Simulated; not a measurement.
SiO2 in space group C222_1 (No. 20; Si on 8c, O on 8c, O on 4b, O on 4a), LDA (plane waves, PAW). The conduction-band minimum lies at Γ, with 1 equivalent valley. Second derivatives d²E/dk² of the lowest band at one valley (eV·Å²), along Cartesian directions:

```
direction  d²E/dk²
---------  -------
[100]        13.86
[010]        13.81
[001]        13.60
[110]        13.83
[101]        13.73
[011]        13.71
```

### Question
Find the principal effective masses, the density-of-states mass and the conductivity mass.

### Answer
Off-diagonal terms follow from H_xy = H[110] − (H_xx + H_yy)/2, and m*/mₑ = 7.620 eV·Å² over each eigenvalue: 0.55, 0.55, 0.56. One valley's DOS mass (m₁m₂m₃)^(1/3) = 0.55, conductivity mass 3/(Σ 1/mᵢ) = 0.55 mₑ.

### Question
What effective density of states Nc follows at 300 K for parabolic valleys?

### Answer
Nc = 2.509e19 × 1 × (0.55)^(3/2) ≈ 1.0e19 cm⁻³.

### Question
With the computed static dielectric constant 4.04 (mean of the diagonal), estimate a hydrogenic donor's binding energy and radius.

### Answer
E = 13.606 eV × 0.55/4.04² ≈ 460 meV; a = 0.529 Å × ε/m* ≈ 3.9 Å. Semilocal masses tend to be too small where the gap is.

The first step of the workflow began from a Materials Project structure, measured or hypothetical; the Crystallography Open Database files this formula in space group No. 20, but the cells were not matched. It is not the phase usual at ambient conditions (space group No. 92, 152, 154). Symmetry was held in the LDA relaxation; phonons on a q-mesh show weakly imaginary modes.

Potentials: the later of the program's two PAW sets.
